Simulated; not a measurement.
## Run, AlCo

The input, for the program (plane waves, PAW):

```yaml
crystal:
  lattice:
    - [2.791909, 0.0, 0.0]
    - [0.0, 2.791909, 0.0]
    - [0.0, 0.0, 2.791909]
  atoms:
    - { symbol: Co, position: [0.0, 0.0, 0.0] }
    - { symbol: Al, position: [0.5, 0.5, 0.5] }
  symmetry: { tolerance: 0.0003 }
kpoints:
  mp_grid: { grid: [12, 12, 12], shift: [0, 0, 0] }
  band_path:
    path:
      - [0.0, 0.0, 0.0]
      - [0.0, 0.5, 0.0]
      - [0.5, 0.5, 0.0]
      - [0.0, 0.0, 0.0]
      - [0.5, 0.5, 0.5]
      - [0.0, 0.5, 0.0]
      - [0.5, 0.5, 0.5]
      - [0.5, 0.5, 0.0]
    npoints: 8
magnetization:
  spin_polarized: false
scf:
  occupations: { method: fermi_dirac, width: 0.0606 }
  lower_state_search: "off"
  max_iter: 200
hamiltonian:
  pseudopotentials: { kind: paw }
  xc: r2scan
basis:
  ecutwfc: 500
  fft_grid_basis: typed
output:
  forces: true
  stress: true
  eigenvalues: true
  bader: true
  populations: true
  elf: true
  write_potential: true
  volumetric_format: npy
  dos:
    e_range: [-12, 8]
    de: 0.05
    projected: { site_lists: { Al: [Al], Co: [Co] } }
checkpoint:
  read: saved_state
```

The run starts from an earlier solution of this cell. 

Parts of the output:

```
Pseudopotentials: kind: paw
Pseudopotential: Co, paw, valence charge 17, recommended cutoff 500 eV (meta_gga), Co.paw
Pseudopotential: Al, paw, valence charge 3, recommended cutoff 500 eV (meta_gga), Al.paw
Functional definition: r2SCAN
  exchange = r2scan_x(k0 = k0, k1 = k1, a1 = a1)
  correlation = r2scan_c
Crystal: 2 atoms, lattice volume = 21.762 Å³
Basis set: ecut = 500 eV, 515 PW (Γ), exchange–correlation on 96×96×96 points (64 copies of the dense FFT grid, shifted against one another)
Bands: 14, of which v1, the nominal top of the filled ones, is band 10 counted from 1 (9 counted from 0)
Symmetry: 48 space group operations
Space group: Pm-3m (ITA 221), of the structure as read, at distance tolerance 8.4e-4 Å
k-points: 84 of 1728
Initial density: read from a saved state, or passed on in memory by an earlier SCF of this step, an earlier step, the calling program or the single point that the run made first
Functional: x = r2scan, c = r2scan; τ floored in thin density (d = 2e-4 eV/Å³)
Free energy (F): -5673.0090 eV
Harris-Foulkes:  -5673.0090 eV  (|F-HF|=2.12e-8)
Internal energy: -5673.0009 eV  (E = F + TS)
E sigma→0 (E₀):  -5673.0050 eV
Entropy (-TS):   -0.0080 eV (-4.017 meV/atom)
Fermi energy:    15.5224 eV
--- Per-component energies (eV) ---
  E_band       = -289.7507
  E_kinetic    = 487.2168
  E_local      = -3599.5265  (includes V_loc(G=0)·N_el)
  E_nonlocal   = 468.3944
  E_hartree    = 1560.3675
  E_xc         = -197.5055
  E_vxc        = -266.0818  (∫ρ·V_xc dr)
  E_paw        = -2000.2240  (= ΣΔE_a)
  E_vpaw       = -516.9997  (= ΣTr[D̂ρ^β])
  E_aug_tail   = 0.0000  (compensation charges beyond the density's cutoff)
  E_vtau       = 16.5257  (kinetic-family band-sum trace: ∫τ·v_τ [+ j·A + Jᵃ·Aᵃ] dr)
  E_ewald      = -2391.3684
  E_core_change = -0.3553  (= ΣΔE_core)
  E_smearing   = -0.0080  (= −TS)
--- Stress (GPa, compression-positive) ---
        7.1394       0.0000       0.0000
        0.0000       7.1394       0.0000
        0.0000       0.0000       7.1394
  P = ⅓ Tr σ = 7.1394 GPa (71.394 kbar)
--- Löwdin populations: 2 sites ---
  site symbol       q [e]
     0     Co     16.6254
     1     Al      3.1795
  spilling = 0.0098 (of n_electrons = 20.0000)
--- Bader charges: 2 sites ---
  site symbol  charge [e]  shift [e]
     0     Co     -2.1364     0.0010
     1     Al      2.1364     0.0010
```

Origin: a known structure type with other elements, at an estimated volume, so it need not be a known compound. Caveats: no spin polarisation, so a magnetic state may lie lower.

Timing: the run behind this (2 atoms in its input) took 17 s (wall time) on one thread (processor not recorded). The program was a development build.
